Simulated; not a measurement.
Relaxed candidate structures of BN:

A. P6₃mc (No. 186), hP8, AFLOW prototype AB_hP8_186_ab_ab (B5, as in SiC); a = b = 2.5451 Å, c = 8.3660 Å, α = β = 90.00°, γ = 120.00°; B 2a (0.000, 0.000, 0.500); B 2b (0.333, 0.667, 0.250); N 2a (0.000, 0.000, 0.313); N 2b (0.333, 0.667, 0.062)

B. I4mm (No. 107), tI4; a = 2.369 Å, b = 2.369 Å, c = 4.030 Å, α = 90.00°, β = 90.00°, γ = 90.00°; B 2a (0.000, 0.000, 0.998); N 2a (0.000, 0.000, 0.375)

C. P4₂/mnm (No. 136), tP8; a = 4.3988 Å, b = 4.3988 Å, c = 2.5384 Å, α = 90.00°, β = 90.00°, γ = 90.00°; B 4f (0.326, 0.326, 0.000); N 4g (0.188, 0.188, 0.500)

D. P6₄22 (No. 181), hP6; a = b = 2.5952 Å, c = 5.7967 Å, α = β = 90.00°, γ = 120.00°; B 3d (0.500, 0.000, 0.500); N 3c (0.500, 0.000, 0.000)

E. F-43m (No. 216), cF8, zinc blende type; a = b = c = 3.606 Å, α = β = γ = 90.00°; N 4c (0.250, 0.250, 0.250); B 4a (0.000, 0.000, 0.000)

Task: Order them by energy per atom (lowest first) at the level PBEsol (plane waves to 420 eV, PAW, scalar-relativistic).

Result: E (reference, the lowest among the structures calculated here), A (+0.007 eV/atom), C (+0.113 eV/atom), D (+0.906 eV/atom), B (+1.33 eV/atom)

Task: Which candidates are metallic at this level, and what gaps do the others have?

Result: No gap: B. A: 5.37 eV (no spin-orbit coupling); C: 4.58 eV (no spin-orbit coupling); D: 3.60 eV (no spin-orbit coupling); E: 4.30 eV (no spin-orbit coupling).

Probably no minimum, since a slightly shaken restart fell lower: I4mm, tI4 (by 1.33 eV/atom, to F-43m). 1 run with a doubtful electronic state, a coarser numerical grid, an end not at rest or a source that can't be used is left out. 5 generated cells of layers, chains or molecules, poorly bound without dispersion, are left out. Each run could gain symmetry but not lose that of its start, so entries can be saddle points. From databases, or of a type measured for this composition: F-43m, cF8, zinc blende type; the others are generated cells (placed on structure types, drawn at random, substituted or restacked) that were not matched to a known phase here. Static energies at zero pressure. Each cell has its own k-point mesh; energy differences are given only to the digits this allows. No spin polarisation in the result.
